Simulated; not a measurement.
An input for a plane-wave PAW code:

```yaml
crystal:
  lattice:
    - [-1.8226980656, 1.8226980656, 4.1132005077]
    - [1.8226980656, -1.8226980656, 4.1132005077]
    - [1.8226980656, 1.8226980656, -4.1132005077]
  atoms:
    - { symbol: Th, position: [0.0, 0.0, 0.0] }
    - { symbol: Ru, position: [0.6896196114, 0.6896196114, 0.0] }
    - { symbol: Ru, position: [0.3103803886, 0.3103803886, 0.0] }
basis:
  ecutwfc: 420
  ecutrho_ratio: 4
kpoints:
  mp_grid: { grid: [12, 12, 12] }
  band_path:
    path:
      - [[0.0, 0.0, 0.0], [0.0, 0.0, 0.5], [0.25, 0.25, 0.25], [0.0, 0.5, 0.0], [0.0, 0.0, 0.0], [0.5, 0.5, -0.5], [0.29909189, 0.70090811, -0.29909189]]
      - [[-0.29909189, 0.29909189, 0.29909189], [0.0, 0.0, 0.0]]
      - [[0.0, 0.0, 0.5], [-0.09818377, 0.09818377, 0.5]]
      - [[0.5, 0.5, -0.09818377], [0.5, 0.5, -0.5]]
    npoints: 14
hamiltonian:
  xc: pbesol
scf:
  occupations: { method: gaussian, width: 0.05 }
output:
  forces: true
  stress: true
  eigenvalues: true
  populations: true
  hubbard: { sites: [{ species: Th, l: f }] }
  dos: { projected: true, de: 0.02, nscf_kmesh: { grid: [18, 18, 18] } }
  bader: false
```

The start was a prototype's sites filled with these elements. The Crystallography Open Database lists the compound in space group Fd-3m, so this is a trial structure.

The output:

```
Pseudopotentials: kind: paw
Pseudopotential: Th, paw, valence charge 12, recommended cutoff 420 eV (normal), Th.paw
Pseudopotential: Ru, paw, valence charge 16, recommended cutoff 420 eV (normal), Ru.paw
Crystal: 3 atoms, lattice volume = 54.660 Å³
Basis set: ecut = 420 eV, 1041 PW (Γ), exchange–correlation on 72×72×72 points (8 copies of the dense FFT grid, shifted against one another)
Bands: 27, of which v1, the nominal top of the filled ones, is band 22 counted from 1 (21 counted from 0)
Symmetry: 16 space group operations
Space group: I4/mmm (ITA 139), of the structure as read, at distance tolerance 3.8e-5 Å
k-points: 163 of 1728
Initial density: superposition of atomic densities (neutral atoms: chi_scale 0, normalization atom), corrected by the library's trained network
Initial wavefunctions: pseudopotential atomic-orbital guess
Functional: x = pbesol(κ = 0.804, μ = 0.12346), c = pbesol(β = 0.046)
```

```
SCF iter   1: F=—  HF=-24689.100456 eV  |F-HF|=—  |Δ(HF+E_count)|=         —  Δρ=2.08e-2  dr2=9.43e-2
SCF iter   2: F=—  HF=-24689.085411 eV  |F-HF|=—  |Δ(HF+E_count)|=   1.50e-2  Δρ=1.04e-2  dr2=2.75e-2
SCF iter   3: F=—  HF=-24689.078411 eV  |F-HF|=—  |Δ(HF+E_count)|=   7.00e-3  Δρ=1.23e-3  dr2=9.21e-4
SCF iter   4: F=—  HF=-24689.078185 eV  |F-HF|=—  |Δ(HF+E_count)|=   2.26e-4  Δρ=3.74e-4  dr2=1.05e-4
SCF iter   5: F=—  HF=-24689.078161 eV  |F-HF|=—  |Δ(HF+E_count)|=   2.39e-5  Δρ=1.10e-4  dr2=6.31e-6
SCF iter   6: F=—  HF=-24689.078160 eV  |F-HF|=—  |Δ(HF+E_count)|=   8.01e-7  Δρ=1.83e-5  dr2=9.03e-8
SCF iter   7: F=-24689.078160 eV  HF=-24689.078160 eV  |F-HF|=1.89e-9  |Δ(HF+E_count)|=   1.06e-8  Δρ=3.56e-6  dr2=4.38e-9
```

```
SCF 1 converged in 7 iterations: F = -24689.078160 eV  dr2 = 4.38e-9
NSCF: frozen V_eff on 130 k-points
NSCF: frozen V_eff on 480 k-points
SCF converged after 7 iterations
Free energy (F): -24689.078160 eV
E sigma→0 (E₀):  -24689.076229 eV
Entropy (-TS):   -0.003864 eV (-1.288 meV/atom)
Fermi energy:    20.469084 eV
--- Per-component energies (eV) ---
  E_band       = -119.054206
  E_kinetic    = 1270.991599
  E_local      = -3505.185832  (includes V_loc(G=0)·N_el)
  E_nonlocal   = 860.376350
  E_hartree    = 1206.709807
  E_xc         = -766.867993
  E_vxc        = -658.116619  (∫ρ·V_xc dr)
  E_paw        = -18679.044951  (= ΣΔE_a)
  E_vpaw       = -500.541193  (= ΣTr[D̂ρ^β])
  E_aug_tail   = -0.000365  (compensation charges beyond the density's cutoff)
  E_ewald      = -5076.696832
  E_core_change = 0.643921  (= ΣΔE_core)
  E_smearing   = -0.003864  (= −TS)
--- Forces (eV/Å), atoms counted from 1 ---
  atom   1  Th     0.00000000     0.00000000     0.00000000
  atom   2  Ru     0.00000000     0.00000000    -0.00658068
  atom   3  Ru     0.00000000     0.00000000     0.00658068
--- Stress (GPa, compression-positive) ---
       -0.007768       0.000000       0.000000
        0.000000      -0.007768       0.000000
        0.000000       0.000000       0.099772
  P = ⅓ Tr σ = 0.0281 GPa (0.281 kbar)
--- Löwdin populations: 3 sites ---
  site symbol       q [e]
     0     Th     12.2456
     1     Ru     15.8186
     2     Ru     15.8186
--- Occupation matrices: 1 shell (Löwdin-built; ε = 2.00e-2, provisional) ---
  Th0 f_5F -      Tr n = 0.4662  λ = 0.042 0.042 0.050 0.058 0.082 0.082 0.109
```

In short (PBEsol): pressure 0.0 GPa, gap on the mesh zero (metallic), largest force component 0.007 eV/Å.

No spin–orbit coupling, a notable omission for heavy elements.

The PBEsol single point behind this (3 atoms in its input) took 10 s (wall time) on 4 threads (processor not recorded). The program was a development build.
